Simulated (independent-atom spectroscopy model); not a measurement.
H₅CNO₂: microprobe k-ratios

Material: H₅CNO₂, density 1.238 g/cm³ (from a DFT-relaxed cell). Simulated microprobe data: single-scattering Monte Carlo (8000 tracks, Dirac elastic cross sections, Joy-Luo stopping), k-ratios against notional pure-element standards, absorption on the way out, no fluorescence or Coster-Kronig feeding. H to Be give no line. Absorption of lines under 1 keV comes from tables that are poor there, so their k-ratios are uncertain by tens of per cent; lines near an edge of the matrix are ill-defined too.

Beam 15 keV at normal incidence, take-off angle 40°.

```tsv
line	mass share (%)	k-ratio	k / mass fraction	escaping fraction	mean depth (nm)
C Kα	19.0	0.123	0.65	0.31	1700
N Kα	22.2	0.0775	0.35	0.23	1700
O Kα	50.7	0.146	0.29	0.22	1600
```

Run: 0.39 s of CPU time on 1 thread of Intel(R) Xeon(R) Processor @ 2.60GHz (shared host), peak memory 0.87 GiB. The time includes the standards where they had not yet been cached.
